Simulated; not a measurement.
A starting guess for V$_{2}$GeB$_{2}$:

```yaml
crystal:
  lattice:
    - [2.94392, 0.00000, 0.00000]
    - [-1.47196, 2.54951, 0.00000]
    - [0.00000, 0.00000, 7.58700]
  atoms:
    - { symbol: V, position: [0.33333, 0.66667, 0.69940] }
    - { symbol: V, position: [0.33333, 0.66667, 0.30060] }
    - { symbol: Ge, position: [0.00000, 0.00000, 0.00000] }
    - { symbol: B, position: [0.00000, 0.00000, 0.50000] }
    - { symbol: B, position: [0.66667, 0.33333, 0.50000] }
```

Spin-polarised; directions of the starting spins, atom by atom: ↑ ↑ 0 0 0.

Question: What pressure and largest force component does the unnamed program at the PBE level (PAW) find here?

Answer: -7.2 GPa and 0.36 eV/Å.

Question: Cell and atoms are relaxed under the start's symmetry. What changes?

Answer: The volume shrinks by 6.8 % and the energy changes by -122 meV/atom; space group P-6m2. Structure at the end of this first relaxation, on a coarse k-mesh:
```yaml
crystal:
  lattice:
    - [3.01330, 0.00000, 0.00000]
    - [-1.50665, 2.60959, 0.00000]
    - [0.00000, 0.00000, 6.74962]
  atoms:
    - { symbol: V, position: [0.33333, 0.66667, 0.71206] }
    - { symbol: V, position: [0.33333, 0.66667, 0.28794] }
    - { symbol: Ge, position: [0.00000, 0.00000, 0.00000] }
    - { symbol: B, position: [0.00000, 0.00000, 0.50000] }
    - { symbol: B, position: [0.66667, 0.33333, 0.50000] }
```

The start of the workflow was typed in or built on a structure type; neither database checked (COD, Materials Project) lists it. Whether it is the stable phase at ambient conditions was not checked. The cell was relaxed with PBE under the symmetry of its start; its stability against distortions is not shown here. The workflow began spin-polarised and lost its moments.

Potentials: the earlier of the program's two PAW sets.
